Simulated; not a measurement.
ZrS₂ (fluorite, Fm-3m) under volume change, HSE06 (plane waves, PAW), scaled uniformly.

| V (Å³/atom) | E − E(relaxed) (meV/atom) | P (GPa) | gap on the k-mesh (eV) |
|---|---|---|---|
| 18.348 | 68.8 | 13.11 | 0.22 |
| 18.953 | 29.0 | 8.07 | 0.34 |
| 19.558 | 6.9 | 3.74 | 0.45 |
| 20.163 | 0.0 | 0.01 | 0.55 |
| 20.767 | 6.2 | -3.20 | 0.63 |
| 21.372 | 23.6 | -5.96 | 0.71 |
| 21.977 | 50.7 | -8.33 | 0.77 |

What does a third-order Birch–Murnaghan fit give for V₀, B₀ and B′?

V₀ = 20.16 Å³/atom, B₀ = 115 GPa, B′ = 4.0.

How does the gap respond to pressure near equilibrium?

dE_g/d ln V ≈ 3.0 eV, so dE_g/dP = −(dE_g/d ln V)/B₀ ≈ -27 meV/GPa (for the gap sampled on this mesh).

The cell is a constructed one: a structure type filled with these elements; neither database checked (COD, Materials Project) lists it. Its standing as an ambient phase is unchecked. Symmetry was held in the HSE06 relaxation; its stability against distortions is not shown here. No spin polarisation was allowed. Scalar-relativistic: spin–orbit coupling is off unless named, which matters more the heavier the elements.

Potentials: the later of the program's two PAW sets.
